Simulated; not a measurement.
A starting guess for MgSe:

```xyz
2
Lattice="0.0000 2.6735 2.6735 2.6735 0.0000 2.6735 2.6735 2.6735 0.0000" Properties=species:S:1:pos:R:3 pbc="T T T"
Se     0.0000     0.0000     0.0000
Mg     2.6735     2.6735     2.6735
```

Problem. What pressure does r²SCAN in a plane-wave PAW code find here?

Solution. 5.3 GPa.

Problem. Cell and atoms are relaxed under the start's symmetry. What changes?

Solution. The volume grows by 7.2 % and the energy changes by -21 meV/atom; space group Fm-3m. Structure at the end of this first relaxation, on an 8×8×8 k-mesh:
```xyz
2
Lattice="0.0000 2.7361 2.7361 2.7361 0.0000 2.7361 2.7361 2.7361 0.0000" Properties=species:S:1:pos:R:3 pbc="T T T"
Se     0.0000     0.0000     0.0000
Mg     2.7361     2.7361     2.7361
```

The cell was relaxed with r²SCAN under the symmetry of its start.

Potentials: the later of the program's two PAW sets.
